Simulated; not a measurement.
SnSe (rock salt)

```yaml
crystal:
  lattice:
    - [0.00000, 3.03044, 3.03044]
    - [3.03044, 0.00000, 3.03044]
    - [3.03044, 3.03044, 0.00000]
  atoms:
    - { symbol: Sn, position: [0.50000, 0.50000, 0.50000] }
    - { symbol: Se, position: [0.00000, 0.00000, 0.00000] }
```

E(V) scan at fixed shape, V₀ the volume above. Symmetry pins the atoms to their sites.

These are PBE (plane waves to 420 eV, PAW, scalar-relativistic) values and carry that method's errors. k mesh 9×9×9 (Γ-centred), Fermi-Dirac smearing 0.05 eV. E stands for the smeared free energy. Stress and pressure are positive under compression. At this level the bands of SnSe touch or barely overlap. SnSe was relaxed with its symmetry unable to fall. The relaxation of SnSe began in P3_121 and ended in this group. This is one of several known forms of SnSe; the measured ambient cells at hand have space group No. 62. ΔE is measured from the relaxed starting cell. The last digit holds for this mesh only.

```
V (Å³/atom)  ΔE (meV/atom)
-----------  -------------
26.160                16.9
26.494            withheld
26.828                 5.8
27.162                 2.5
27.496                 0.6
27.830                 0.0
28.164                 0.6
28.498                 2.3
28.832                 5.1
29.166                 8.9
29.500                13.7
```

**Question.** Fit a third-order Birch-Murnaghan form (E₀, V₀, B₀, B₀′ free) to the given rows and predict ΔE at V = 26.494.

**Answer.** Least squares on the 10 given rows: ΔE = E₀ + (9V₀B₀/16)·y²·[2 + (B₀′ − 4)y], y = (V₀/V)^(2/3) − 1, with V₀ = 27.830 Å³/atom, B₀ = 48.52 GPa (160.2 GPa = 1 eV/Å³; the term in eV is multiplied by 1000), B₀′ = 4.25, E₀ = -0.02 meV/atom; root-mean-square residual 0.02 meV/atom. At 26.494 the fit gives 10.6 meV/atom; the calculation gives 10.6 meV/atom, the same to the digits shown. For the pressure the fit gives 2.7 GPa against the computed 2.7 GPa.

(A scan under strain: stresses follow from slopes of the energy per volume, elastic moduli from its curvatures.)
